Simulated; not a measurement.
Data:

BeSe:
```yaml
crystal:
  lattice:
    - [0.00000, 2.58884, 2.58884]
    - [2.58884, 0.00000, 2.58884]
    - [2.58884, 2.58884, 0.00000]
  atoms:
    - { symbol: Se, position: [0.75000, 0.75000, 0.75000] }
    - { symbol: Be, position: [0.00000, 0.00000, 0.00000] }
```

This is the PBE-relaxed structure.

Q: All from PBE in a plane-wave PAW code, unless another level is named. Give the electronic dielectric constant ε∞ (DFPT).

A: 6.00.

Q: What about the Born charges (a third of the trace)?

A: Se -1.57, Be +1.57 e.

Q: And the static dielectric constant ε0 (ions relaxed, cell fixed)?

A: 7.79.

Q: Next, the largest static χ(2) component?

A: 5.6 pm/V in magnitude.

Space group F-43m (zinc blende). Symmetry was held in the PBE relaxation; phonons on a q-mesh show no instability. Spin–orbit coupling is left out wherever it is not named.

Potentials: the later of the program's two PAW sets.
